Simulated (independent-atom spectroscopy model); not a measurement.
Monte Carlo simulation with 6000 electron tracks, free-atom Dirac elastic cross sections and the Joy-Luo stopping power; no straggling, secondaries or channelling. Densities come from database cells, mostly DFT-relaxed, and some compounds are hypothetical. Beam energy 50 keV, normal incidence.

| material | density (g/cm³) | backscatter coefficient | depth holding 99 % of tracks (nm) |
| --- | --- | --- | --- |
| K₂InAgF₆ | 3.744 | 0.28 | 11000 |
| Co₃Si | 7.986 | 0.26 | 5400 |
| Li₂TiS₂O | 2.281 | 0.17 | 19000 |
| KBeF₃ | 2.415 | 0.12 | 18000 |
| Ta₆Cr₃Ni₃C₂ | 12.836 | 0.44 | 3300 |
| Na₄MgNi₅O₁₀ | 4.732 | 0.20 | 8600 |
| Dy₂SnS₅ | 5.972 | 0.40 | 7100 |
| Dy₄Te₇ | 7.67 | 0.44 | 5700 |

Timing: 8 timed runs behind this (inputs of 8 to 28 atoms) took 1.6 to 2.7 s of wall time each (median 1.9 s), on one thread of Intel Xeon at 2.6 GHz (Ice Lake). The hosts were shared with other jobs.
